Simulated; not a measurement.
**Strain response of Hf2CuSb3**

Theory: DFT PBEsol, scalar-relativistic, plane waves, PAW. (420 eV cutoff, 10×10×4 k-mesh, Gaussian smearing of 0.10 eV, no spin polarisation)

The relaxed crystal:

```xyz
6
Lattice="3.8609 0.0000 0.0000 0.0000 3.8609 0.0000 0.0000 0.0000 8.4737" Properties=species:S:1:pos:R:3 pbc="T T T"
Hf    0.0000    1.9304    6.2575
Hf    1.9304    0.0000    2.2162
Cu    0.0000    0.0000    0.0000
Sb    1.9304    1.9304    0.0000
Sb    0.0000    1.9304    3.2061
Sb    1.9304    0.0000    5.2676
```

Deformation: c alone is stretched, the rest of the cell is held and the atoms relax, all within the symmetry that the strain leaves. Energies are extrapolated to zero smearing.

Spin–orbit coupling is left out, which can shift energies with elements as heavy as these.

| strain (%) | ΔE (meV/atom) | a (Å) | b (Å) | c (Å) |
| --- | --- | --- | --- | --- |
| -3.0 | 11.2 | 3.861 | 3.861 | 8.219 |
| -2.0 | 4.8 | 3.861 | 3.861 | 8.304 |
| -1.0 | 1.2 | 3.861 | 3.861 | 8.389 |
| +0.0 | 0.0 | 3.861 | 3.861 | 8.474 |
| +1.0 | 1.2 | 3.861 | 3.861 | 8.558 |
| +2.0 | 4.7 | 3.861 | 3.861 | 8.643 |
| +3.0 | 10.2 | 3.861 | 3.861 | 8.728 |

Task: What stiffness (1/V) d²E/dε² at zero strain does a cubic fit over all points give?

Result: A cubic fit gives (1/V) d²E/dε² = 181 GPa at zero strain (the elastic constant along c at held a and b).

Wall time of the runs with 6 atoms in the input, where recorded: PBEsol single point, 62 s; PBEsol relaxation (6 runs), 3.1 to 5.1 min each. They ran on one thread of Arm Neoverse V1. Launch command: `dft run input.yaml --threads 1 --pin off --max-ram 2560MiB --backend cpu --events-out ev --progress --plain --runs-dir out`. This isn't a like-for-like benchmark. The hosts were shared, and the program was a development build.
